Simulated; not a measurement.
**A decomposition energy, worked out: Te2Pd3Ru**

All numbers below come from DFT PBE, scalar-relativistic, plane waves, PAW. All cells share a 420 eV cutoff and Γ-centred k meshes spaced at most about 0.3 Å⁻¹ (about 0.25 or finer for metals, 2π included). No spin polarisation.

Energies over the elements count from the elements' standard structures at the same level, with no fitted energy shifts.

These are static total energies at zero pressure. These runs have no spin–orbit coupling, which can matter for Te. The reference form of Te is held partly by dispersion forces, which this level lacks.

A trial structure of Te2Pd3Ru (reached from: InSn2Te3 type (P-3m1); relaxed: space group P-3m1 (No. 164), a = 4.603 Å, c = 5.897 Å) has a formation energy of 0.063 eV/atom. At its composition the lowest mixture among the elements and 9 reference phases computed alike (others may be missing) consists of these:

```csv
phase,source,ΔE_f (eV/atom)
Ru (solid),element,0.000
Te4Pd9 (P2_1/c),Materials Project,-0.308
Te2Ru (Pnnm),COD,-0.311
```

Q: Write the balanced decomposition and find its energy per atom, per formula unit and per mole of formula units.

A: Balancing Te, Pd and Ru gives 3 Te2Pd3Ru → 2 Ru + Te4Pd9 + Te2Ru. The left side holds 18 atoms, and the products take 2/18 (Ru), 13/18 (Te4Pd9) and 3/18 (Te2Ru) of them. The mixture therefore lies at 2/18 × (0.000) + 13/18 × (-0.308) + 3/18 × (-0.311) = -0.274 eV/atom. The reaction energy is -0.274 − (0.063) = -0.337 eV/atom. Times 6 atoms that is -2.022 eV per Te2Pd3Ru, and times 96.485 it is -195 kJ per mole of Te2Pd3Ru. Decomposition is downhill, so the trial structure is unstable against this mixture.
